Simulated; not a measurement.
Clean, relaxed (111) surface of InP, space group F-43m (No. 216) (top face towards +c; atoms held fixed, by place in the list: 1, 2, 3):

```yaml
crystal:
  lattice:
    - [4.15650, 0.00000, 0.00000]
    - [-2.07825, 3.59964, 0.00000]
    - [0.00000, 0.00000, 24.63598]
  atoms:
    - { symbol: P, position: [0.00000, 0.00000, 0.34502] }
    - { symbol: In, position: [0.33333, 0.66667, 0.37946] }
    - { symbol: P, position: [0.33333, 0.66667, 0.48278] }
    - { symbol: In, position: [0.66667, 0.33333, 0.51446] }
    - { symbol: P, position: [0.66667, 0.33333, 0.62260] }
    - { symbol: In, position: [0.00000, 0.00000, 0.65280] }
```

These are results of an electronic-structure code, DFT PBEsol, scalar-relativistic, plane waves, PAW, not measurements. Plane waves to 420 eV, a k mesh through Γ of 9×9×1 on the computed 6-atom cell and Gaussian smearing (0.05 eV); no spin polarisation. A dipole correction removes the field between periodic images along c.

With the adsorbate the run is spin-polarised, so any moments that the slab's own atoms take up count into E_ads.

Li (atom) is adsorbed on the top face, one adsorbate per 15.0 Å², and relaxed from 3 starting sites (fractions of a and b). The adsorption energy is E(slab + adsorbate) − E(slab) − E(free adsorbate, spin-polarised where open-shell). Heights count from the highest slab atom after relaxation. Δφ is the top face's. Δp counts per cell along +c. Bonded neighbours lie within 1.25 times the sum of covalent radii (1.35 for H) and, on that scale, within 12 % of the closest. With the adsorbate the cell is lengthened along c to keep the vacuum.

| start | ends at | E_ads (eV) | height (Å) | shortest contact | Δφ (eV) | Δp (e·Å) |
| --- | --- | --- | --- | --- | --- | --- |
| top (In) at (0.00, 0.00) | (0.00, 0.00), 1 bonded neighbour (In) | -1.43 | 2.80 | Li–In 2.81 Å | -0.32 | +0.008 |
| hollow (P-P-P) at (0.33, 0.67) | (0.33, 0.67), 3 bonded neighbours (In) | -2.05 | 1.49 | Li–In 2.83 Å | -0.16 | -0.008 |
| bridge (P-P) at (0.17, 0.33) | (0.33, 0.67), 3 bonded neighbours (In) | -2.05 | 1.50 | Li–In 2.83 Å | -0.16 | -0.008 |


Each end is the local minimum or symmetric point that its start leads to. This ideal cut is polar: the work functions of its two faces differ by 2.7 eV. Real polar faces reconstruct or get covered, and then bind electron donors or acceptors far more weakly. The slab is only 7.6 Å thick, so the energies aren't converged with thickness.

For at least one of the starts the bottom face's work function also shifts by over 0.1 eV: the slab is too thin to screen the adsorbate, so the work functions aren't converged with thickness.

Wall times, where recorded: PBEsol cell relaxation (2 atoms), 15 s on one thread of Arm Neoverse N1; PBEsol relaxation (4 runs, 6 to 7 atoms), 17 s to 5.6 min each on 2 threads of Intel Xeon 6975P-C (Granite Rapids); PBEsol single point, 68 s on one thread (processor not recorded). Launch command of the longest: `dft run input.yaml --threads 2 --pin off --max-ram 5120MiB --backend cpu --events-out ev --progress --plain --runs-dir out`. This isn't a like-for-like benchmark. Some hosts were shared, so the times are rough. The program was a development build.
